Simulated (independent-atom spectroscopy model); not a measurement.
# Electron backscattering and penetration of Rb₂SbAuBr₆

Material: Rb₂SbAuBr₆, density 4.493 g/cm³ (from a DFT-relaxed cell). Monte Carlo simulation with 6000 electron tracks, free-atom Dirac elastic cross sections and the Joy-Luo stopping power; no straggling, secondaries or channelling.

Beam tilt 0° from the normal.

```tsv
beam (keV)	backscatter coefficient	mean exit energy / beam energy	depth holding 99 % of tracks (nm)	median deposition depth (nm)	radius holding 90 % of exits (nm)
3	0.36	0.72	120	35	56
20	0.38	0.73	2100	640	1100
30	0.39	0.73	4100	1200	2300
```

Run: 1.5 s of CPU time on 1 thread of Intel(R) Xeon(R) Processor @ 2.60GHz (shared host), peak memory 0.87 GiB.
